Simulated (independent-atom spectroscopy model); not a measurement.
Simulated microprobe data: single-scattering Monte Carlo (8000 tracks, Dirac elastic cross sections, Joy-Luo stopping), k-ratios against notional pure-element standards, absorption on the way out, no fluorescence or Coster-Kronig feeding. H to Be give no line.

Q: At 15 keV and take-off angle 52.5° a compound of density 8.331 g/cm³ gives the k-ratios La Lα 0.242, Si Kα 0.101, Ru Lα 0.565. It holds only these elements. What is its simplest formula?

A: The composition follows by iterating the matrix correction: LaSi₂Ru₃, with mass fractions La 27.9 %, Si 11.3 %, Ru 60.8 %. The matrix corrections, mass fraction over k-ratio, are La 1.15, Si 1.12, Ru 1.08; the escaping fractions of the generated X-rays are La 0.90, Si 0.68, Ru 0.83.

Run: 0.60 s of CPU time on 1 thread of Intel(R) Xeon(R) Processor @ 2.60GHz (shared host), peak memory 0.87 GiB. The time includes the standards where they had not yet been cached.
